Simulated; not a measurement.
Input:

Input:
```yaml
crystal:
  lattice:
    - [3.525119343, 0.0, 0.0]
    - [-1.7625596715, 3.0528429024, 0.0]
    - [0.0, 0.0, 4.9859380091]
  atoms:
    - { symbol: Co, position: [0.0, 0.0, 0.0] }
    - { symbol: Co, position: [0.0, 0.0, 0.5] }
    - { symbol: As, position: [0.3333333333, 0.6666666667, 0.25] }
    - { symbol: As, position: [0.6666666667, 0.3333333333, 0.75] }
kpoints:
  mp_grid: { grid: [13, 13, 8] }
hamiltonian:
  xc: r2scan
  pseudopotentials: { paw: { folder: ./paw }, kind: paw }
scf:
  occupations: { method: gaussian, width: 0.05 }
relax:
  f_tol: 0.002
  max_steps: 60
  cell: { stress_tol: 0.015 }
output: { eigenvalues: true }
```

Output (shortened):

```
Pseudopotential: Co, paw, valence charge 17
Pseudopotential: As, paw, valence charge 15
Functional definition: r2SCAN
Crystal: 4 atoms, lattice volume = 53.657 Å³
Basis set: ecut = 500 eV, 1327 PW (Γ), exchange–correlation on 108×108×160 points (64 copies of the dense FFT grid, shifted against one another)
Bands: 39, of which v1, the nominal top of the filled ones, is band 32 counted from 1 (31 counted from 0)
Symmetry: 24 space group operations
Space group: P63/mmc (ITA 194), of the structure as read, at distance tolerance 3.8e-5 Å
k-points: 105 of 1352
SCF iter   1: F=—  HF=-19997.442041 eV  |F-HF|=—  |Δ(HF+E_count)|=         —  Δρ=2.88e-1  dr2=3.99e1  dr2_τ=4.13e-1  ethr=3.10e-3  ⟨swp⟩=5.0  Hψ=13788  notcnv=0  defer=4
preconditioner: auto → Kerker (q_TF=auto, 2.810 Å⁻¹)
SCF iter   2: F=—  HF=-19995.926005 eV  |F-HF|=—  |Δ(HF+E_count)|=    1.52e0  Δρ=2.33e-1  dr2=1.56e1  dr2_τ=3.11e-1  ethr=3.10e-3  ⟨swp⟩=4.0  Hψ=10581  notcnv=0  defer=198
SCF iter   3: F=—  HF=-19993.185332 eV  |F-HF|=—  |Δ(HF+E_count)|=    2.74e0  Δρ=4.53e-2  dr2=1.75e0  dr2_τ=6.73e-3  ethr=3.10e-3  ⟨swp⟩=3.3  Hψ=9398  notcnv=0  defer=228
SCF iter   4: F=—  HF=-19992.898408 eV  |F-HF|=—  |Δ(HF+E_count)|=   2.87e-1  Δρ=2.50e-2  dr2=1.80e-1  dr2_τ=4.04e-3  ethr=2.73e-3  ⟨swp⟩=3.0  Hψ=6295  notcnv=0  defer=216
SCF iter   5: F=—  HF=-19992.973281 eV  |F-HF|=—  |Δ(HF+E_count)|=   7.49e-2  Δρ=1.33e-2  dr2=4.56e-2  dr2_τ=1.09e-3  ethr=2.81e-4  ⟨swp⟩=2.8  Hψ=7082  notcnv=0  defer=216
SCF iter   6: F=—  HF=-19992.951677 eV  |F-HF|=—  |Δ(HF+E_count)|=   2.16e-2  Δρ=4.85e-3  dr2=1.06e-2  dr2_τ=1.88e-4  ethr=7.12e-5  ⟨swp⟩=2.3  Hψ=7618  notcnv=0  defer=216
SCF iter   7: F=—  HF=-19992.953294 eV  |F-HF|=—  |Δ(HF+E_count)|=   1.62e-3  Δρ=3.14e-3  dr2=4.35e-3  dr2_τ=3.03e-5  ethr=1.65e-5  ⟨swp⟩=2.5  Hψ=7292  notcnv=0  defer=216
SCF iter   8: F=—  HF=-19992.952960 eV  |F-HF|=—  |Δ(HF+E_count)|=   3.34e-4  Δρ=4.86e-4  dr2=1.44e-4  dr2_τ=2.18e-6  ethr=6.80e-6  ⟨swp⟩=2.5  Hψ=6370  notcnv=0  defer=216
SCF iter  11: F=-19992.952956 eV  HF=-19992.952956 eV  |F-HF|=6.08e-10  |Δ(HF+E_count)|=   5.21e-8  Δρ=7.96e-6  dr2=2.71e-8  dr2_τ=3.49e-10  ethr=1.56e-10  ⟨swp⟩=11.6  Hψ=22030  notcnv=0
SCF 1 converged in 11 iterations: F = -19992.952956 eV  dr2 = 2.71e-8
relax step   1: F+E_penalty+E_count = -19992.95295587 eV  Δ(F+E_penalty+E_count) = +0.000e0 eV  max|allowed force component| = 4.626e-18 eV/Å  Δτ_max = 0.0000 Å  P = +0.065 GPa  Ω = 53.657 Å³  (11 SCF iters, dr2 threshold 1.00e-7 eV, accepted)
Crystal: 4 atoms, lattice volume = 53.674 Å³
Basis set: ecut = 500 eV, 1351 PW (Γ), exchange–correlation on 108×108×160 points (64 copies of the dense FFT grid, shifted against one another)
iter 1 solved again at ethr=1.20e-8 eV; its pass at ethr=3.10e-3 eV (dr2=7.68e-6 eV) is discarded
SCF iter   1: F=—  HF=-19992.952994 eV  |F-HF|=—  |Δ(HF+E_count)|=         —  Δρ=1.90e-4  dr2=1.15e-5  dr2_τ=3.34e-5  ethr=1.20e-8  ⟨swp⟩=3.1  Hψ=18896  notcnv=0
preconditioner: auto → Kerker (q_TF=auto, 2.809 Å⁻¹)
SCF iter   2: F=—  HF=-19992.953026 eV  |F-HF|=—  |Δ(HF+E_count)|=   3.19e-5  Δρ=8.62e-5  dr2=2.40e-6  dr2_τ=4.68e-8  ethr=1.20e-8  ⟨swp⟩=2.1  Hψ=7454  notcnv=0
SCF iter   3: F=—  HF=-19992.953026 eV  |F-HF|=—  |Δ(HF+E_count)|=   2.24e-7  Δρ=8.01e-5  dr2=2.37e-6  dr2_τ=2.50e-8  ethr=3.75e-9  ⟨swp⟩=2.0  Hψ=5288  notcnv=0
SCF iter   4: F=—  HF=-19992.953026 eV  |F-HF|=—  |Δ(HF+E_count)|=   2.83e-7  Δρ=2.76e-5  dr2=3.83e-7  dr2_τ=2.45e-9  ethr=3.70e-9  ⟨swp⟩=2.0  Hψ=5014  notcnv=0
SCF iter   5: F=-19992.953026 eV  HF=-19992.953026 eV  |F-HF|=3.52e-8  |Δ(HF+E_count)|=   4.87e-8  Δρ=1.23e-5  dr2=7.77e-8  dr2_τ=1.49e-9  ethr=1.40e-10  ⟨swp⟩=3.3  Hψ=15655  notcnv=0
SCF 2 converged in 5 iterations: F = -19992.953026 eV  dr2 = 7.77e-8
relax step   2: F+E_penalty+E_count = -19992.95302578 eV  Δ(F+E_penalty+E_count) = -6.992e-5 eV  max|allowed force component| = 2.747e-18 eV/Å  Δτ_max = 0.0000 Å  P = +0.014 GPa  Ω = 53.674 Å³  energy of the carried Pulay correction = -9.969e-6 eV  (5 SCF …
Crystal: 4 atoms, lattice volume = 53.679 Å³
iter 1 solved again at ethr=2.02e-9 eV; its pass at ethr=3.10e-3 eV (dr2=1.29e-6 eV) is discarded
SCF iter   1: F=—  HF=-19992.953025 eV  |F-HF|=—  |Δ(HF+E_count)|=         —  Δρ=6.59e-5  dr2=1.79e-6  dr2_τ=3.87e-6  ethr=2.02e-9  ⟨swp⟩=2.6  Hψ=17475  notcnv=0
preconditioner: auto → Kerker (q_TF=auto, 2.809 Å⁻¹)
SCF iter   2: F=—  HF=-19992.953028 eV  |F-HF|=—  |Δ(HF+E_count)|=   3.32e-6  Δρ=3.27e-5  dr2=4.71e-7  dr2_τ=5.44e-9  ethr=2.02e-9  ⟨swp⟩=2.0  Hψ=7444  notcnv=0
SCF iter   3: F=—  HF=-19992.953028 eV  |F-HF|=—  |Δ(HF+E_count)|=   4.21e-8  Δρ=1.30e-5  dr2=1.04e-7  dr2_τ=6.52e-10  ethr=7.37e-10  ⟨swp⟩=2.5  Hψ=5285  notcnv=0
SCF iter   4: F=—  HF=-19992.953028 eV  |F-HF|=—  |Δ(HF+E_count)|=   4.75e-9  Δρ=1.49e-5  dr2=8.41e-8  dr2_τ=9.15e-10  ethr=1.62e-10  ⟨swp⟩=2.0  Hψ=5196  notcnv=0
SCF iter   5: F=—  HF=-19992.953028 eV  |F-HF|=—  |Δ(HF+E_count)|=   1.21e-8  Δρ=6.43e-6  dr2=1.67e-8  dr2_τ=2.56e-10  ethr=1.31e-10  ⟨swp⟩=2.0  Hψ=5127  notcnv=0
SCF iter   6: F=-19992.953028 eV  HF=-19992.953028 eV  |F-HF|=3.27e-10  |Δ(HF+E_count)|=  3.67e-10  Δρ=2.14e-6  dr2=1.94e-9  dr2_τ=2.23e-11  ethr=9.77e-12  ⟨swp⟩=4.0  Hψ=14340  notcnv=0
SCF 3 converged in 6 iterations: F = -19992.953028 eV  dr2 = 1.94e-9
relax step   3: F+E_penalty+E_count = -19992.95302819 eV  Δ(F+E_penalty+E_count) = -2.409e-6 eV  max|allowed force component| = 3.180e-18 eV/Å  Δτ_max = 0.0000 Å  P =  0.000 GPa  Ω = 53.679 Å³  energy of the carried Pulay correction = -1.301e-5 eV  (6 SCF …
Crystal: 4 atoms, lattice volume = 53.679 Å³
iter 1 solved again at ethr=7.22e-8 eV; its pass at ethr=3.10e-3 eV (dr2=4.62e-5 eV) is discarded
SCF iter   1: F=—  HF=-19992.953040 eV  |F-HF|=—  |Δ(HF+E_count)|=         —  Δρ=9.17e-6  dr2=3.97e-9  dr2_τ=2.24e-9  ethr=7.22e-8  ⟨swp⟩=3.8  Hψ=26446  notcnv=0
preconditioner: auto → Kerker (q_TF=auto, 2.809 Å⁻¹)
SCF iter   2: F=—  HF=-19992.953038 eV  |F-HF|=—  |Δ(HF+E_count)|=   1.25e-6  Δρ=4.81e-6  dr2=1.45e-9  dr2_τ=2.04e-9  ethr=6.21e-12  ⟨swp⟩=3.0  Hψ=10393  notcnv=0
SCF iter   3: F=—  HF=-19992.953038 eV  |F-HF|=—  |Δ(HF+E_count)|=   5.06e-8  Δρ=3.16e-6  dr2=2.33e-9  dr2_τ=4.68e-10  ethr=2.27e-12  ⟨swp⟩=2.0  Hψ=7171  notcnv=0
SCF iter   4: F=—  HF=-19992.953038 eV  |F-HF|=—  |Δ(HF+E_count)|=   1.28e-8  Δρ=7.08e-7  dr2=8.63e-11  dr2_τ=4.32e-11  ethr=2.27e-12  ⟨swp⟩=2.0  Hψ=5474  notcnv=0
SCF iter   5: F=—  HF=-19992.953038 eV  |F-HF|=—  |Δ(HF+E_count)|=   1.23e-9  Δρ=4.92e-7  dr2=9.99e-11  dr2_τ=3.98e-12  ethr=1.00e-12  ⟨swp⟩=1.0  Hψ=4095  notcnv=0
SCF iter   6: F=—  HF=-19992.953038 eV  |F-HF|=—  |Δ(HF+E_count)|=  4.73e-11  Δρ=2.06e-7  dr2=1.91e-11  dr2_τ=9.07e-13  ethr=1.00e-12  ⟨swp⟩=1.0  Hψ=4095  notcnv=0
SCF iter   7: F=-19992.953038 eV  HF=-19992.953038 eV  |F-HF|=3.64e-12  |Δ(HF+E_count)|=  3.64e-12  Δρ=5.46e-8  dr2=5.27e-13  dr2_τ=8.64e-14  ethr=1.00e-12  ⟨swp⟩=4.4  Hψ=18838  notcnv=0
SCF 4 converged in 7 iterations: F = -19992.953038 eV  dr2 = 5.27e-13
relax step   4: F+E_penalty+E_count = -19992.95303844 eV  Δ(F+E_penalty+E_count) = -1.025e-5 eV  max|allowed force component| = 6.216e-18 eV/Å  Δτ_max = 0.0000 Å  P =  0.000 GPa  Ω = 53.679 Å³  stress off target by 1.12e-3 GPa  SCF on the basis re-selected at …
basis re-selected at this cell: Δ(F+E_penalty+E_count) = -1.025e-5 eV, ΔP = +0.000 GPa vs the last step
the relaxation is at rest under the 24 symmetry operations that the run kept from its start: a minimum is not shown …
SCF converged after 7 iterations
Free energy (F): -19992.953038 eV
Harris-Foulkes:  -19992.953038 eV  (|F-HF|=3.64e-12)
Internal energy: -19992.949942 eV  (E = F + TS)
E sigma→0 (E₀):  -19992.951490 eV
Entropy (-TS):   -0.003097 eV (-0.774 meV/atom)
Fermi energy:    16.076266 eV
--- Per-component energies (eV) ---
  E_band       = -941.027084
  E_kinetic    = 790.670811
  E_local      = -9226.860053  (includes V_loc(G=0)·N_el)
  E_nonlocal   = 102.492161
  E_hartree    = 4611.662124
  E_xc         = -307.692898
  E_vxc        = -417.644873  (∫ρ·V_xc dr)
  E_paw        = -7233.187302  (= ΣΔE_a)
  E_vpaw       = -1440.448613  (= ΣTr[D̂ρ^β])
  E_aug_tail   = -0.000105  (compensation charges beyond the density's cutoff)
  E_vtau       = 27.439409  (kinetic-family band-sum trace: ∫τ·v_τ [+ j·A + Jᵃ·Aᵃ] dr)
  E_ewald      = -8726.529480
  E_core_change = -3.505199  (= ΣΔE_core)
  E_smearing   = -0.003097  (= −TS)
  E_closure    = 0.000000  (closes the sum)
  Σ components = -19992.953038   (vs F -19992.953038, Δ=0.00e0)
  [band-id]    e_kinetic+e_local+e_nonlocal+2·e_hartree+e_vxc+e_vpaw+e_augmentation_tail+e_vtau = -941.027016   (vs E_band -941.027084, Δ=6.77e-5)
--- Forces (eV/Å), atoms counted from 1 ---
  atom   1  Co     0.00000000     0.00000000     0.00000000
  atom   2  Co     0.00000000     0.00000000     0.00000000
  atom   3  As     0.00000000     0.00000000     0.00000000
  atom   4  As     0.00000000     0.00000000     0.00000000
  max |Σ_I F_I| component: 1.16e-18 eV/Å
--- Stress (GPa, compression-positive) ---
       -0.000590       0.000000       0.000000
        0.000000      -0.000590       0.000000
        0.000000       0.000000       0.001123
  P = ⅓ Tr σ =  0.0000 GPa ( 0.000 kbar)
--- Band table (eV; the first three rows and the last of 105) ---
  k-point 0: bands = ["-82.1782", "-82.1587", "-44.2769", "-44.0900", "-44.0486", "-44.0486", "-44.0289", "-44.0289", "-20.7935", "-20.7935", "-20.7840", "-20.7829", "-20.7741", "-20.7741", "-20.7556", "-20.7556", "-20.7536", "-20.7536", "0.8643", "5.1032", …
  k-point 1: bands = ["-82.1775", "-82.1594", "-44.2699", "-44.0972", "-44.0479", "-44.0479", "-44.0297", "-44.0297", "-20.7928", "-20.7928", "-20.7839", "-20.7830", "-20.7750", "-20.7750", "-20.7554", "-20.7554", "-20.7536", "-20.7536", "0.9559", "4.7064", …
  k-point 2: bands = ["-82.1754", "-82.1615", "-44.2497", "-44.1176", "-44.0458", "-44.0458", "-44.0318", "-44.0318", "-20.7910", "-20.7910", "-20.7838", "-20.7830", "-20.7774", "-20.7774", "-20.7548", "-20.7548", "-20.7536", "-20.7536", "1.2289", "3.8948", …
  k-point 104: bands = ["-82.1682", "-82.1682", "-44.1832", "-44.1832", "-44.0427", "-44.0427", "-44.0419", "-44.0419", "-20.7905", "-20.7905", "-20.7853", "-20.7853", "-20.7738", "-20.7738", "-20.7513", "-20.7513", "-20.7499", "-20.7499", "4.4222", "4.4222", …
--- Relaxed structure (3 steps of the walk, 3 accepted, 1 SCFs on fresh bases) ---
  F+E_penalty+E_count = -19992.95303844 eV   max|allowed force component| = 6.216e-18 eV/Å   (the final SCF, on the basis selected at the relaxed cell)
  cell:  # Å, volume = 53.6789 Å³
    - [3.52789639056626, 0.0, 0.0]
    - [-1.76394819528313, 3.0552478961498086, 0.0]
    - [0.0, 0.0, 4.980138965363419]
  atoms:
    - { symbol: Co, position: [0.0, 0.0, 0.0] }
    - { symbol: Co, position: [0.0, 0.0, 0.5] }
    - { symbol: As, position: [0.33333333333333337, 0.6666666666666669, 0.25] }
    - { symbol: As, position: [0.6666666666666667, 0.3333333333333333, 0.7499999999999999] }
```

Cost: around 110 core-seconds (rough) on shared cores.

Space group P6_3/mmc (NiAs type). The start of the workflow was typed in or built on a structure type; neither database checked (COD, Materials Project) lists it. COD files the formula under space group No. 63. Whether it is the stable phase at ambient conditions was not checked. The r²SCAN relaxation kept the symmetry of its start; whether a distortion lowers the energy is not shown. No spin polarisation was allowed. Scalar-relativistic: spin–orbit coupling is off unless named, which matters more the heavier the elements.

Potentials: the earlier of the program's two PAW sets. The files were generated under PBE; for other functionals the program regenerates the frozen cores, and for LDA and PBEsol the local potential too.

The program is a plane-wave DFT code.
